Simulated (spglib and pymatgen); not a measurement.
Data:

```xyz
12
Lattice="6.0084 0.0000 0.0000 0.0000 6.0084 0.0000 0.0000 0.0000 6.0084" Properties=species:S:1:pos:R:3 pbc="T T T"
As     2.3077     2.3077     2.3077
As     3.7006     3.7006     3.7006
As     0.6964     3.7006     5.3119
As     5.3119     2.3077     0.6964
As     5.3119     0.6964     3.7006
As     0.6964     5.3119     2.3077
As     3.7006     5.3119     0.6964
As     2.3077     0.6964     5.3119
Pt     0.0000     0.0000     0.0000
Pt     3.0042     0.0000     3.0042
Pt     3.0042     3.0042     0.0000
Pt     0.0000     3.0042     3.0042
```

**Question.** Find the space group, the conventional cell and the occupied Wyckoff positions.

**Answer.** Cubic, point group m-3, Pearson symbol cP12; the primitive cell holds 12 atoms. Sites, in one of the equivalent choices of origin:

Space group Pa-3 (No. 205); a = 6.0084 Å, b = 6.0084 Å, c = 6.0084 Å, α = 90.00°, β = 90.00°, γ = 90.00°

| atom | site | symmetry | x | y | z |
|---|---|---|---|---|---|
| As | 8c | .3. | 0.3841 | 0.3841 | 0.3841 |
| Pt | 4a | .-3. | 0.0000 | 0.0000 | 0.0000 |

Coordinates from mp-2513 of the Materials Project (computed, not measured). Worked out with spglib and pymatgen to 0.01 Å.
